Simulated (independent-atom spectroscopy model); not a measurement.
X-ray reflectivity of MoSe₂ / Sc / InP / Nb₂O₅ / SiC

Simulated: specular X-ray reflectivity by Parratt recursion with Névot-Croce roughness and Henke factors; no beam divergence or background; θ is the grazing angle of incidence, not 2θ. Photon energy 10000 eV; layers from the top.

```
layer  density (g/cm³)  thickness (nm)  roughness of its top (nm)
MoSe₂             6.63            20.1                       0.13
   Sc             2.81            4.61                       0.92
  InP             4.34              30                       0.57
Nb₂O₅             4.16            3.84                       0.39
  SiC             3.21       substrate                       0.12
```

```
θ (°)  log₁₀ R
 0.06    -0.01
 0.07    -0.01
 0.08    -0.01
 0.09    -0.01
  0.1    -0.01
 0.11    -0.01
 0.12    -0.01
 0.13    -0.02
 0.14    -0.02
 0.15    -0.02
 0.16    -0.02
 0.17    -0.02
 0.18    -0.02
 0.19    -0.03
  0.2    -0.03
 0.21    -0.03
 0.22    -0.04
 0.23    -0.05
 0.24    -0.07
 0.25    -0.08
 0.26    -0.11
 0.27    -0.15
 0.28    -0.21
 0.29    -0.30
  0.3    -0.48
 0.31    -0.80
 0.32    -1.25
 0.33    -1.73
 0.34    -1.65
 0.35    -1.28
 0.36    -1.09
 0.37    -1.04
 0.38    -1.08
 0.39    -1.17
  0.4    -1.27
 0.41    -1.40
 0.42    -1.62
 0.43    -1.99
 0.44    -2.54
 0.45    -2.59
 0.46    -2.25
 0.47    -2.06
 0.48    -1.95
 0.49    -1.84
  0.5    -1.76
 0.51    -1.73
 0.52    -1.78
 0.53    -1.89
 0.54    -2.06
 0.55    -2.23
 0.56    -2.38
 0.57    -2.53
 0.58    -2.75
 0.59    -2.98
  0.6    -2.88
 0.61    -2.62
 0.62    -2.46
 0.63    -2.41
 0.64    -2.43
 0.65    -2.47
```

The reflectivity stays below one half from 0.29° on. Away from its ends the grid shows 3 minima deeper than 0.02 in log₁₀ R, and log₁₀ R is -2.5 at 0.65°.
